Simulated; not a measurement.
MgSe:
```yaml
crystal:
  lattice:
    - [0.00000, 2.97346, 2.97346]
    - [2.97346, 0.00000, 2.97346]
    - [2.97346, 2.97346, 0.00000]
  atoms:
    - { symbol: Se, position: [0.75000, 0.75000, 0.75000] }
    - { symbol: Mg, position: [0.00000, 0.00000, 0.00000] }
```

Tensor components refer to the Cartesian frame of this cell.

Task: Give the high-frequency dielectric tensor and the Born effective charge tensors of the independent atoms from DFPT, r²SCAN in a plane-wave PAW code.

Result: 
ε∞:
```
4.24  0.00  0.00
0.00  4.24  0.00
0.00  0.00  4.24
```
Z* of atom 1 (Se), rows: field, columns: displacement, in e:
```
-1.89   0.00   0.00
 0.00  -1.89   0.00
 0.00   0.00  -1.89
```
Z* of atom 2 (Mg), rows: field, columns: displacement, in e:
```
1.89  0.00  0.00
0.00  1.89  0.00
0.00  0.00  1.89
```

Static charges for comparison (Bader): Se1 -1.65, Mg2 +1.65 e. Born charges measure polarisation by displacement and can exceed these by far.

Space group F-43m (zinc blende). A made-up cell: these elements were put on the sites of a structure type; the Crystallography Open Database copy checked does not list it. COD files the formula under space group No. 225, so this cell is another polymorph or a model. Its standing as an ambient phase is unchecked. Symmetry was held in the r²SCAN relaxation; phonons on a q-mesh show no instability. Spin–orbit coupling is left out wherever it is not named.

Potentials: the later of the program's two PAW sets.
